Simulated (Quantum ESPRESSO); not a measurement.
## Si4PGe2Ga (input and log of a self-consistent run)

Computed values, not a measurement. The program is pw.x of Quantum ESPRESSO 7.5 (plane-wave density functional theory). The cell is made up: 8 atoms on a zincblende/diamond lattice, with randomly drawn elements, strain and displacements, not relaxed. PseudoDojo standard norm-conserving files (v0.5 for PBE, v0.4.1 for LDA and PBEsol) set the functional; there is no spin polarisation, spin-orbit coupling or dispersion term, and the masses in the input are unused placeholders.

Input:

```
&control calculation='scf', pseudo_dir='./dojo.nc.sr.pbe.v0_5.standard.upf', outdir='./o', disk_io='medium', tprnfor=.true., tstress=.true. /
&system ibrav=0, nat=8, ntyp=4, nbnd=41, ecutwfc=79.96652505, nosym=.true., tot_charge=0,
 occupations='smearing', smearing='fd', degauss=0.0073498644
/
&electrons conv_thr=7.350e-09, electron_maxstep=60, /
ATOMIC_SPECIES
Ga 1.0 Ga.upf
Ge 1.0 Ge.upf
P 1.0 P.upf
Si 1.0 Si.upf
CELL_PARAMETERS angstrom
5.5229 -0.1848 0.0292
-0.1868 5.6018 0.0692
0.0275 0.0685 5.5975
ATOMIC_POSITIONS angstrom
Si 0.0668 0.0291 0.0355
P -0.0596 2.8522 2.777
Ge 2.7673 -0.007 2.7599
Si 2.5465 2.6787 0.0916
Ga 1.4295 1.264 1.3829
Si 1.1896 4.1474 4.173
Si 4.1001 1.3642 4.3286
Ge 4.0195 4.1322 1.5471
K_POINTS automatic
6 6 6 1 1 1
```

The log is shortened where brackets say so; the opening notice, blank lines, dates and the lines on written files are dropped, and the path of the files is cut. It prints rydbergs, bohrs and kilobars, and counts compression as positive stress.

```
     Program PWSCF v.7.5
     Parallel version (MPI & OpenMP), running on       1 processor cores
     Number of MPI processes:                 1
     Threads/MPI process:                     1
     [start-up lines left out]
     bravais-lattice index     =            0
     lattice parameter (alat)  =      10.4428  a.u.
     unit-cell volume          =    1167.1368 (a.u.)^3
     number of atoms/cell      =            8
     number of atomic types    =            4
     number of electrons       =        62.00
     number of Kohn-Sham states=           41
     kinetic-energy cutoff     =      79.9665  Ry
     charge density cutoff     =     319.8661  Ry
     scf convergence threshold =      7.3E-09
     mixing beta               =       0.7000
     number of iterations used =            8  plain     mixing
     Exchange-correlation= PBE
                           (   1   4   3   4   0   0   0)
     [axes and pseudopotential details left out]
   Cartesian axes
     site n.     atom                  positions (alat units)
         1        Si     tau(   1) = (   0.0120882   0.0052660   0.0064241  )
         2        P      tau(   2) = (  -0.0107852   0.5161355   0.5025273  )
         3        Ge     tau(   3) = (   0.5007720  -0.0012667   0.4994329  )
         4        Si     tau(   4) = (   0.4608159   0.4847389   0.0165760  )
         5        Ga     tau(   5) = (   0.2586830   0.2287341   0.2502503  )
         6        Si     tau(   6) = (   0.2152706   0.7505155   0.7551481  )
         7        Si     tau(   7) = (   0.7419561   0.2468663   0.7833056  )
         8        Ge     tau(   8) = (   0.7273707   0.7477650   0.2799640  )
     number of k points=   108  Fermi-Dirac smearing, width (Ry)=  0.0073
     Number of k-points >= 100: set verbosity='high' to print them.
     Dense  grid:   112705 G-vectors     FFT dimensions: (  60,  64,  64)
     Estimated max dynamical RAM per process >     155.25 MB
     Initial potential from superposition of free atoms
     starting charge      61.9931, renormalised to      62.0000
     Starting wfcs are   47 randomized atomic wfcs
     total cpu time spent up to now is       28.3 secs
     per-process dynamical memory:   102.3 Mb
     Self-consistent Calculation
     iteration #  1     ecut=    79.97 Ry     beta= 0.70
     Davidson diagonalization with overlap
     ethr =  1.00E-02,  avg # of iterations =  3.9
     Threshold (ethr) on eigenvalues was too large:
     Diagonalizing with lowered threshold
     Davidson diagonalization with overlap
     ethr =  3.08E-04,  avg # of iterations =  6.3
     total cpu time spent up to now is      218.3 secs
     total energy              =    -557.85194498 Ry
     estimated scf accuracy    <       0.20737158 Ry
     iteration #  2     ecut=    79.97 Ry     beta= 0.70
     Davidson diagonalization with overlap
     ethr =  3.34E-04,  avg # of iterations =  2.0
     total cpu time spent up to now is      282.8 secs
     total energy              =    -557.86197010 Ry
     estimated scf accuracy    <       0.04449633 Ry
     iteration #  3     ecut=    79.97 Ry     beta= 0.70
     Davidson diagonalization with overlap
     ethr =  7.18E-05,  avg # of iterations =  3.5
     total cpu time spent up to now is      354.4 secs
     total energy              =    -557.87299818 Ry
     estimated scf accuracy    <       0.02307876 Ry
     iteration #  4     ecut=    79.97 Ry     beta= 0.70
     Davidson diagonalization with overlap
     ethr =  3.72E-05,  avg # of iterations =  2.6
     total cpu time spent up to now is      418.5 secs
     total energy              =    -557.87757655 Ry
     estimated scf accuracy    <       0.00087385 Ry
     iteration #  5     ecut=    79.97 Ry     beta= 0.70
     Davidson diagonalization with overlap
     c_bands:  1 eigenvalues not converged
     c_bands:  1 eigenvalues not converged
     c_bands:  1 eigenvalues not converged
     c_bands:  1 eigenvalues not converged
     c_bands:  1 eigenvalues not converged
     ethr =  1.41E-06,  avg # of iterations =  9.1
     total cpu time spent up to now is      507.9 secs
     total energy              =    -557.87780485 Ry
     estimated scf accuracy    <       0.00008670 Ry
     iteration #  6     ecut=    79.97 Ry     beta= 0.70
     Davidson diagonalization with overlap
     ethr =  1.40E-07,  avg # of iterations =  2.5
     total cpu time spent up to now is      571.0 secs
     total energy              =    -557.87782891 Ry
     estimated scf accuracy    <       0.00001699 Ry
     iteration #  7     ecut=    79.97 Ry     beta= 0.70
     Davidson diagonalization with overlap
     ethr =  2.74E-08,  avg # of iterations =  2.0
     total cpu time spent up to now is      631.9 secs
     total energy              =    -557.87783264 Ry
     estimated scf accuracy    <       0.00000049 Ry
     iteration #  8     ecut=    79.97 Ry     beta= 0.70
     Davidson diagonalization with overlap
     ethr =  7.96E-10,  avg # of iterations =  4.0
     total cpu time spent up to now is      708.9 secs
     total energy              =    -557.87783287 Ry
     estimated scf accuracy    <       0.00000015 Ry
     iteration #  9     ecut=    79.97 Ry     beta= 0.70
     Davidson diagonalization with overlap
     ethr =  2.50E-10,  avg # of iterations =  2.0
     total cpu time spent up to now is      768.4 secs
     total energy              =    -557.87783291 Ry
     estimated scf accuracy    <       0.00000002 Ry
     iteration # 10     ecut=    79.97 Ry     beta= 0.70
     Davidson diagonalization with overlap
     ethr =  3.14E-11,  avg # of iterations =  2.0
     total cpu time spent up to now is      829.8 secs
     End of self-consistent calculation
     [lines on levels left out]
!    total energy              =    -557.87783292 Ry
     estimated scf accuracy    <          1.6E-09 Ry
     smearing contrib. (-TS)   =      -0.00099249 Ry
     internal energy E=F+TS    =    -557.87684043 Ry
     The total energy is F=E-TS. E is the sum of the following terms:
     one-electron contribution =    -341.23919022 Ry
     hartree contribution      =     208.51726537 Ry
     xc contribution           =    -145.48726032 Ry
     ewald contribution        =    -279.66765525 Ry
     convergence has been achieved in  10 iterations
     Forces acting on atoms (cartesian axes, Ry/au):
     atom    1 type  4   force =    -0.02676119   -0.02559698   -0.06479870
     atom    2 type  3   force =    -0.01438541   -0.03046617    0.01889776
     atom    3 type  2   force =     0.02599597   -0.01597413    0.06415470
     atom    4 type  4   force =     0.05764239    0.05975109   -0.05781610
     atom    5 type  1   force =    -0.04378711    0.01786213    0.02841114
     atom    6 type  4   force =     0.01281025    0.02005434    0.04670846
     atom    7 type  4   force =     0.00424239   -0.00146523   -0.00097637
     atom    8 type  2   force =    -0.01575729   -0.02416505   -0.03458089
     Total force =     0.173740     Total SCF correction =     0.000263
     Computing stress (Cartesian axis) and pressure
          total   stress  (Ry/bohr**3)                   (kbar)     P=        3.69
   0.00006841   0.00031999  -0.00000775           10.06       47.07       -1.14
   0.00031999   0.00002381  -0.00017624           47.07        3.50      -25.93
  -0.00000775  -0.00017624  -0.00001703           -1.14      -25.93       -2.51
     init_run     :     26.67s CPU     28.21s WALL (       1 calls)
     electrons    :    770.59s CPU    801.42s WALL (       1 calls)
     forces       :     10.62s CPU     10.73s WALL (       1 calls)
     stress       :     39.31s CPU     39.49s WALL (       1 calls)
     [timing details left out]
     PWSCF        :  14m 7.54s CPU  14m40.65s WALL
     JOB DONE.
```

In other units: free energy -7590.315 eV for the cell, pressure 0.37 GPa, largest force component 1.666 eV/Å. A rerun of the same cell at another strain at 1377 eV and a 8 x 8 x 8 mesh moved values by no more than 0.003 eV in energy, 0.02 GPa in stress and 0.003 eV/Å in force.